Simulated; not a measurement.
HgTe:
Space group P3₂21 (No. 154); a = 4.6751 Å, b = 4.6751 Å, c = 10.3858 Å, α = 90.00°, β = 90.00°, γ = 120.00°

| atom | site | symmetry | x | y | z |
|---|---|---|---|---|---|
| Hg | 3a | .2. | 0.6911 | 0.6911 | 0.0000 |
| Te | 3b | .2. | 0.5111 | 0.5111 | 0.5000 |

Relaxed at zero pressure with r²SCAN (plane waves, PAW).

**Question.** The volume is lowered by 3 % and shape and atoms relax at that volume. What pressure results, and how do the axes share the change?

**Answer.** 0.5 GPa; a -1.2 %, b -1.2 %, c -0.5 %; the energy rises by 1 meV/atom.

**Question.** The gap sampled on the k-mesh is 0.99 eV before. And after?

**Answer.** 0.85 eV.

**Question.** Give the new structure.

**Answer.** 
Space group P3₂21 (No. 154); a = b = 4.6171 Å, c = 10.3288 Å, α = β = 90.00°, γ = 120.00°

```csv
atom,site,symmetry,x,y,z
Hg,3a,.2.,0.6768,0.6768,0.0000
Te,3b,.2.,0.5206,0.5206,0.5000
```

The phase is kept; no other phase was compared at this pressure.

Space group P3_221. The workflow started from a Materials Project entry (that database holds measured and hypothetical structures alike); the Crystallography Open Database copy checked does not list it. It is not the phase usual at ambient conditions (space group No. 216). The cell was relaxed with r²SCAN under the symmetry of its start; its stability against distortions is not shown here. Spin–orbit coupling is left out wherever it is not named.

Potentials: the later of the program's two PAW sets.
